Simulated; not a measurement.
## TlAt in the CsCl-type structure

Method: r²SCAN, scalar-relativistic; no spin polarisation; PAW, 600 eV, Γ-centred 6×6×6 mesh, 0.05 eV Gaussian smearing; PAW files: the program's generated set soft_2.

```cif
data_structure
_symmetry_space_group_name_H-M 'Pm-3m'
_symmetry_Int_Tables_number 221
_cell_length_a 4.3277
_cell_length_b 4.3277
_cell_length_c 4.3277
_cell_angle_alpha 90.000
_cell_angle_beta 90.000
_cell_angle_gamma 90.000
_cell_volume 81.05
loop_
_atom_site_label
_atom_site_type_symbol
_atom_site_symmetry_multiplicity
_atom_site_Wyckoff_symbol
_atom_site_fract_x
_atom_site_fract_y
_atom_site_fract_z
_atom_site_occupancy
Tl1 Tl 1 a 0.00000 0.00000 0.00000 1
At1 At 1 b 0.50000 0.50000 0.50000 1
```

The structure was built from a prototype; whether the compound forms in it isn't claimed.

The cell above was scaled in volume, its shape and atoms being fixed by the lattice's symmetry. Energies are counted from the cell above.

```csv
V (Å³/atom),ΔE (meV/atom),P from the stress (GPa)
38.906,4.26,0.87
39.716,1.03,0.41
40.527,0.00,0.01
41.337,0.91,-0.36
42.148,3.53,-0.67
43.364,10.27,-1.09
```

Do the energies and the pressures agree? Compare −ΔE/ΔV between neighbouring points (1 meV/Å³ = 0.1602 GPa) with the mean of their pressures.

```json
{"interval (Å³/atom)": "38.91 to 39.72", "−ΔE/ΔV (GPa)": "0.6", "mean P (GPa)": "0.6"}
{"interval (Å³/atom)": "39.72 to 40.53", "−ΔE/ΔV (GPa)": "0.2", "mean P (GPa)": "0.2"}
{"interval (Å³/atom)": "40.53 to 41.34", "−ΔE/ΔV (GPa)": "-0.2", "mean P (GPa)": "-0.2"}
{"interval (Å³/atom)": "41.34 to 42.15", "−ΔE/ΔV (GPa)": "-0.5", "mean P (GPa)": "-0.5"}
{"interval (Å³/atom)": "42.15 to 43.36", "−ΔE/ΔV (GPa)": "-0.9", "mean P (GPa)": "-0.9"}
```
They differ by 0.01 GPa at most.

What do the two routes give for V0, B0 and B0′?

A third-order Birch–Murnaghan fit of the energies: V0 = 40.54 Å³/atom, B0 = 19.1 GPa, B0′ = 5.1. A polynomial of P in ln V, with B = −dP/d ln V at P = 0: V0 = 40.54 Å³/atom, B0 = 19.2 GPa, B0′ = 5.1.

B0·V0 = 19.1 GPa × 40.54 Å³ = 4.84 eV/atom sets the scale: near the minimum ΔE ≈ ½ B0 V0 x², with x = V/V0 − 1, and a pressure of 0.19 GPa squeezes the volume by about 1 %. At the ends of the curve: x = −4.0 % predicts 3.9 meV/atom and the run gives 4.3; x = +7.0 % predicts 11.8 meV/atom and the run gives 10.3. Compression costs more and expansion less than the parabola says, since the crystal stiffens as it shrinks; B0′ measures that.

These numbers lack spin–orbit coupling. The cutoff lies a little under the one recommended for one of the datasets.

Timing: 6 of the runs behind this (r2SCAN single point; inputs of 2 atoms) needed 4.1 to 19 s of wall time each (median 4.2 s), on 2 threads of Intel Xeon Platinum 8259CL (Skylake/Cascade Lake). Launch command: `dft run input.yaml --threads 2 --pin off --max-ram 3072MiB --backend cpu --events-out ev --progress --plain --runs-dir out`. The hosts were shared with other jobs. The program was a development build.
